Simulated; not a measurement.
**Sc started on a Pb site and a Pb vacancy, 10.19 Å apart on the ideal sites in cubic perovskite CsPbBr3, 39 atoms, charge 0**

All numbers come from an electronic-structure code (PAW, plane waves, no spin–orbit coupling) at the single k point (¼, ¼, ¼) without its symmetry partners. The atoms were relaxed with PBEsol in a fixed cell; other functionals are single points on those atoms unless said otherwise. The valence top and gap of the host come from its small cell on a dense mesh, with the band extrema sought between the mesh points, lined up by the mean potential, PBEsol gap 1.44 eV, r²SCAN gap 1.91 eV.

Relaxed structure:

```
Cs Sc Pb Br
1.0
    11.76333    0.00000    0.00000
     0.00000   11.76333    0.00000
     0.00000    0.00000   11.76333
Cs Sc Pb Br
8 1 6 24
Cartesian
  11.5252 11.5294 11.5234
  11.4991 11.4704 6.1615
  11.4884 6.1354 11.5076
  11.4831 6.1838 6.1305
  6.1503 11.5057 11.4802
  6.1388 11.4928 6.1875
  6.1804 6.1346 11.4926
  6.1224 6.1549 6.1256
  2.9393 2.9459 2.9260
  2.9291 2.9467 8.8219
  2.9435 8.8475 2.9311
  2.9440 8.8238 8.8199
  8.8640 2.9318 2.9399
  8.8178 2.9398 8.8188
  8.8236 8.8211 2.9402
  2.8956 2.9235 0.2228
  2.9228 2.9487 5.6136
  2.8800 8.8448 0.0074
  2.9131 8.8235 5.8657
  8.8249 3.0263 0.0089
  8.8055 2.9571 5.8670
  8.9022 8.7613 0.0362
  8.8611 8.7627 5.8513
  0.2193 2.9536 2.9218
  0.0057 2.8790 8.8443
  0.0137 8.7907 3.0033
  0.0384 8.8986 8.7791
  5.6086 2.9143 2.9073
  5.8633 2.8807 8.8223
  5.8702 8.8278 3.0161
  5.8504 8.8676 8.7576
  2.8907 0.2389 2.9250
  2.9928 0.0145 8.8150
  2.9356 5.6285 2.9033
  3.0055 5.8716 8.7972
  8.8700 0.0080 2.8389
  8.7800 0.0331 8.9159
  8.7933 5.8650 2.9286
  8.7448 5.8457 8.8458
```

Chemical potentials μ are those of reference phases of the elements at zero temperature by the same functional (the usual solids, diamond for C, grey Sn, and the molecules H2, N2, O2, F2, Cl2, Br2 and S8).

```tsv
functional	E(defect) − E(host) − Σ nμ + q·E_VBM (eV)	monopole (eV)	alignment (eV)	formation energy at E_F = VBM (eV)	moment (μB)	wall time, shared host
PBEsol	-0.24	0.00	0.00	-0.24	1.0	11 s on NVIDIA GB200 (relaxation)
r²SCAN	-0.41	0.00	0.00	-0.41	1.0	7.6 s on NVIDIA GB200
```

r²SCAN one-electron levels near the gap (the ten most localised at most), from the host's valence top:

| level (eV) | spin | filling | atoms sharing it | element of the atom with most weight |
| --- | --- | --- | --- | --- |
| 1.61 | up | 0.00 | 1.5 | Sc |
| 1.61 | down | 0.00 | 1.5 | Sc |
| 1.62 | up | 0.00 | 1.5 | Sc |
| 1.62 | up | 0.00 | 1.5 | Sc |
| 1.62 | down | 0.00 | 1.5 | Sc |
| 1.62 | down | 0.00 | 1.5 | Sc |
| 1.84 | up | 0.00 | 6.1 | Sc |
| 1.85 | up | 0.00 | 5.9 | Sc |
| 1.85 | down | 0.00 | 6.0 | Sc |
| 1.86 | down | 0.00 | 5.8 | Sc |

PBEsol tends to spread a hole over several anions where a hybrid would trap it on one, and single points on PBEsol atoms lack that distortion.

All elements are taken at their own reference at once; growth conditions shift these energies, within the limits that competing phases set.

The ideal cubic host may itself distort, and that gain is in these energies.

One k point and a cell of this size can leave errors of several tenths of an eV in such numbers.
